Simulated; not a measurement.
Starting cell, Nb₂C (space group Pnma):

```
Nb2C
1.0
   10.80933     0.00000     0.00000
    0.00000     3.05695     0.00000
    0.00000     0.00000     4.91748
Nb C
8 4
Cartesian
  3.19969   2.29272   3.61865
  7.60964   0.76424   1.29883
  2.20497   0.76424   1.15991
  8.60436   2.29272   3.75757
  5.89138   0.76424   3.70628
  4.91796   2.29272   1.21120
 10.32262   2.29272   1.24754
  0.48671   0.76424   3.66994
  4.05620   0.76424   4.87532
  6.75313   2.29272   0.04216
  1.34847   2.29272   2.41658
  9.46087   0.76424   2.50090
```

The atoms are displaced by Q × the pattern below (from a DFPT mode at Γ, largest move 1; Q in Å), at fixed cell.

| atom | x | y | z |
|---|---|---|---|
| Nb1 | 0.000 | 0.068 | 0.000 |
| Nb2 | 0.000 | -0.068 | 0.000 |
| Nb3 | 0.000 | 0.068 | 0.000 |
| Nb4 | 0.000 | -0.068 | 0.000 |
| Nb5 | 0.000 | -0.042 | 0.000 |
| Nb6 | 0.000 | 0.042 | 0.000 |
| Nb7 | 0.000 | -0.042 | 0.000 |
| Nb8 | 0.000 | 0.042 | 0.000 |
| C9 | 0.000 | -1.000 | 0.000 |
| C10 | 0.000 | 1.000 | 0.000 |
| C11 | 0.000 | -1.000 | 0.000 |
| C12 | 0.000 | 1.000 | 0.000 |

Calculation: LDA (plane waves to 420 eV, PAW, scalar-relativistic). k mesh 4×12×8 (Γ-centred), Fermi-Dirac smearing 0.05 eV. With partly filled bands, energies and forces of such displacements shift with the k mesh and the smearing. Nb2C is run without spin polarisation. Nb2C was relaxed with its symmetry unable to fall. This structure of Nb2C comes from the Materials Project and wasn't matched to a measured cell, so whether it has been observed is unchecked.

```tsv
Q (Å)	−dE/dQ from forces (eV/Å)
-0.280	23.192
-0.233	19.519
-0.187	15.728
-0.140	11.860
-0.093	7.939
-0.047	3.981
0.000	0.000
0.047	-3.981
0.093	-7.939
0.140	-11.860
0.187	-15.728
0.233	-19.519
0.280	-23.192
```

Question: What harmonic wavenumber does the curvature at Q = 0 give?

Answer: 679 cm⁻¹. E″ = 85.38 eV/Å², M = Σ mᵢ|uᵢ|² = 50.4 u, ν̃ = 521.5·√(|E″|/M).

(A displaced cell: forces are minus the slopes of the energy, force constants its curvatures, and phonons follow from these.)
